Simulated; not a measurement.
MgSe in space group P4_2/mmc (No. 131; Mg on 2c, Se on 2e) under volume change, r²SCAN in a plane-wave PAW code, shape and atoms relaxed at each volume.

| V (Å³/atom) | E − E(relaxed) (meV/atom) | P (GPa) | gap on the k-mesh (eV) |
|---|---|---|---|
| 24.458 | 33.8 | 4.83 | 1.38 |
| 25.265 | 14.3 | 2.97 | 1.28 |
| 26.071 | ? | ? | ? |
| 26.877 | 0.0 | 0.00 | 1.08 |
| 27.684 | ? | ? | ? |
| 28.490 | 11.7 | -2.23 | 0.91 |
| 29.296 | 25.2 | -3.12 | 0.83 |

### Question
What belongs in the gaps?

### Answer

- 26.071, E − E(relaxed) (meV/atom): 3.4
- 26.071, P (GPa): 1.38
- 26.071, gap on the k-mesh (eV): 1.18
- 27.684, E − E(relaxed) (meV/atom): 3.1
- 27.684, P (GPa): -1.19
- 27.684, gap on the k-mesh (eV): 0.99

### Question
What does a third-order Birch–Murnaghan fit give for V₀, B₀ and B′?

### Answer
V₀ = 26.88 Å³/atom, B₀ = 42.7 GPa, B′ = 3.8.

### Question
How does the gap respond to pressure near equilibrium?

### Answer
dE_g/d ln V ≈ -3.0 eV, so dE_g/dP = −(dE_g/d ln V)/B₀ ≈ 71 meV/GPa (for the gap sampled on this mesh).

A made-up cell: these elements were put on the sites of a structure type; neither database checked (COD, Materials Project) lists it. COD files the formula under space group No. 225, so this cell is another polymorph or a model. Its standing as an ambient phase is unchecked. The r²SCAN relaxation kept the symmetry of its start; its stability against distortions is not shown here. Spin–orbit coupling is left out wherever it is not named.

Potentials: the later of the program's two PAW sets.
